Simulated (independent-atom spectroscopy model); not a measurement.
Data sheet for SnO₂ from an independent-atom model

Density 6.95 g/cm³ (nominal value); formula mass 151 g/mol; mass fractions Sn 78.8 %, O 21.2 %.

**Photon attenuation.** Mixture-rule values, computed from tabulated elemental coefficients (Elam et al. 2002): photoabsorption, coherent and incoherent scattering.

| hν (keV) | μ/ρ (cm²/g) | half-value layer (mm) | photo (%) | coherent (%) | incoherent (%) |
| --- | --- | --- | --- | --- | --- |
| 3.05 | 507.9 | 0.00196 | 99.0 | 1.0 | 0.0 |
| 8.048 | 196.3 | 0.00508 | 98.6 | 1.3 | 0.0 |
| 8.17 | 188.6 | 0.00529 | 98.6 | 1.4 | 0.0 |
| 12.8 | 56.76 | 0.0176 | 96.9 | 2.9 | 0.2 |
| 17.48 | 24.55 | 0.0406 | 94.8 | 4.8 | 0.4 |
| 59.54 | 5.321 | 0.187 | 94.1 | 3.6 | 2.3 |
| 100 | 1.354 | 0.737 | 85.4 | 5.8 | 8.8 |
| 122.1 | 0.8219 | 1.21 | 79.2 | 6.7 | 14.0 |
| 140.5 | 0.5898 | 1.69 | 73.7 | 7.3 | 19.0 |
| 150 | 0.5088 | 1.96 | 70.7 | 7.5 | 21.8 |

**Electron mean free paths.** Calculated: TPP-2M for λ, Dirac partial waves of free atoms for elastic scattering, and the effective attenuation length L = λ(1 − 0.738 ω), ω being the single-scattering albedo. The TPP-2M gap parameter is 3.6 eV. Both formulas are extrapolated above 2 keV.

TPP-2M valence count per formula unit: 16; free-electron plasmon energy 24.7 eV.

```csv
energy (eV),inelastic λ (nm),elastic (nm),transport (nm),albedo,attenuation length (nm)
193,0.618,0.418,1.08,0.364,0.452
500,1.09,0.650,2.44,0.309,0.843
700,1.38,0.783,3.49,0.284,1.09
1200,2.06,1.07,6.64,0.237,1.70
1400,2.32,1.17,8.06,0.224,1.94
2000,3.07,1.45,12.9,0.193,2.63
6910,8.45,3.20,77.1,0.099,7.83
10000,11.5,4.09,135,0.079,10.9
```

**X-ray optical constants.** Computed refractive index n = 1 − δ + iβ (Henke tables, independent atoms, no near-edge structure). The attenuation length counts photoabsorption alone, and no critical angle is given where β exceeds 0.3 δ.

```tsv
hν (eV)	δ	β	attenuation length (μm)	critical angle (°)
91.84	7.096e-02	6.698e-02	0.0160	–
170	2.240e-02	3.298e-03	0.176	12.1
423	2.807e-03	6.446e-04	0.362	4.29
768	1.365e-03	1.108e-03	0.116	–
929.7	1.159e-03	6.566e-04	0.162	–
2293.2	2.234e-04	3.161e-05	1.36	1.21
2510	1.857e-04	2.308e-05	1.70	1.10
6403.8	3.058e-05	3.802e-06	4.05	0.448
6930.3	2.626e-05	2.857e-06	4.98	0.415
8047.8	1.957e-05	1.652e-06	7.42	0.358
9251.7	1.482e-05	9.851e-07	10.8	0.312
```

The total electron density is 1.83 per Å³.

**Photoelectron survey.** Simulated survey. Each area is atoms × Dirac-Hartree-Slater cross section × dipole angular factor (unpolarised light) × TPP-2M mean free path, with flat transmission and tabulated elemental binding energies, so there are no chemical shifts. The TPP-2M gap parameter is 3.6 eV. At this photon energy non-dipole terms are ignored and TPP-2M is extrapolated. Listed are full shells bound by more than 14 eV, with kinetic energy above 150 eV and area above 1 % of the strongest (a doublet is listed only if both partners pass the cuts on binding and kinetic energy, and then whole if its stronger partner passes 1 %); Auger lines and the 2s levels of N, O and F are left out, and shallow levels are bands in real solids.

Conditions: photon energy 5414.7 eV, 60° between source and analyser.

```csv
binding energy (eV),assignment,relative intensity
23.9,Sn 4d5/2,2.0
24.9,Sn 4d3/2,1.4
83.6,Sn 4p,10.8
137.1,Sn 4s,4.9
484.9,Sn 3d5/2,13.9
493.2,Sn 3d3/2,10.0
532.0,O 1s,8.9
714.6,Sn 3p3/2,35.6
756.5,Sn 3p1/2,19.6
884.7,Sn 3s,20.9
3929.0,Sn 2p3/2,100.0
4156.0,Sn 2p1/2,48.9
4465.0,Sn 2s,27.6
```

**Core-loss edges.** Calculated core-loss signals from Born partial cross sections, each subshell integrated from its own tabulated edge; fine structure, white lines and giant resonances are missing. Listed are K, p, d and f edges from 35 to 3200 eV; where a pair is split by more than 0.35 of the window only the lower edge is given, and overlap of windows is ignored.

Conditions: 300 keV beam, collection semi-angle 20 mrad, window 50 eV.

```tsv
edge (eV)	assignment	relative intensity	cross section (b)
84	Sn N2,3	100.0	20900
485	Sn M4,5	23.1	4830
532	O K	8.7	908
715	Sn M3	2.2	452
```

**Photon attenuation.** Computed as the mass-weighted sum of elemental attenuation coefficients from the Elam tables.

| hν (keV) | μ/ρ (cm²/g) | half-value layer (mm) | photo (%) | coherent (%) | incoherent (%) |
| --- | --- | --- | --- | --- | --- |
| 2.48 | 852.1 | 0.00117 | 99.4 | 0.6 | 0.0 |
| 8.048 | 196.3 | 0.00508 | 98.6 | 1.3 | 0.0 |
| 15 | 37.13 | 0.0269 | 96.0 | 3.8 | 0.2 |
| 17.48 | 24.55 | 0.0406 | 94.8 | 4.8 | 0.4 |
| 54.8 | 6.642 | 0.150 | 94.8 | 3.3 | 1.8 |
| 122.1 | 0.8219 | 1.21 | 79.2 | 6.7 | 14.0 |
| 150 | 0.5088 | 1.96 | 70.7 | 7.5 | 21.8 |
| 511 | 0.09088 | 11.0 | 13.5 | 4.1 | 82.4 |
| 661.7 | 0.07596 | 13.1 | 8.6 | 3.0 | 88.4 |
| 792 | 0.06794 | 14.7 | 6.4 | 2.3 | 91.2 |

**X-ray optical constants.** With n = 1 − δ + iβ, δ and β are computed by summing Henke factors over the formula unit; they are rough near edges. The attenuation length counts photoabsorption alone, and no critical angle is given where β exceeds 0.3 δ.

```
hν (eV)          δ          β  attenuation length (μm)  critical angle (°)
  91.84  7.096e-02  6.698e-02                   0.0160                   –
  183.3  1.844e-02  2.994e-03                    0.180                11.0
    510  7.801e-04  9.669e-04                    0.200                   –
  524.9  7.019e-04  1.408e-03                    0.133                   –
    638  1.573e-03  1.539e-03                    0.100                   –
 1486.7  5.269e-04  1.366e-04                    0.486                1.86
   5990  3.471e-05  4.831e-06                     3.41               0.477
 6403.8  3.058e-05  3.802e-06                     4.05               0.448
 6930.3  2.626e-05  2.857e-06                     4.98               0.415
 9251.7  1.482e-05  9.851e-07                     10.8               0.312
  15500  5.230e-06  1.412e-07                     45.1               0.185
```

The total electron density is 1.83 per Å³.

**Electron mean free paths.** Calculated: TPP-2M for λ, Dirac partial waves of free atoms for elastic scattering, and the effective attenuation length L = λ(1 − 0.738 ω), ω being the single-scattering albedo. The TPP-2M gap parameter is 3.6 eV. Both formulas are extrapolated above 2 keV.

TPP-2M valence count per formula unit: 16; free-electron plasmon energy 24.7 eV.

```tsv
energy (eV)	inelastic λ (nm)	elastic (nm)	transport (nm)	albedo	attenuation length (nm)
136	0.532	0.374	0.791	0.402	0.374
300	0.786	0.500	1.53	0.339	0.589
700	1.38	0.783	3.49	0.284	1.09
1200	2.06	1.07	6.64	0.237	1.70
2000	3.07	1.45	12.9	0.193	2.63
3000	4.25	1.86	22.5	0.159	3.75
3300	4.59	1.97	25.9	0.151	4.08
8000	9.56	3.53	96.2	0.090	8.92
```
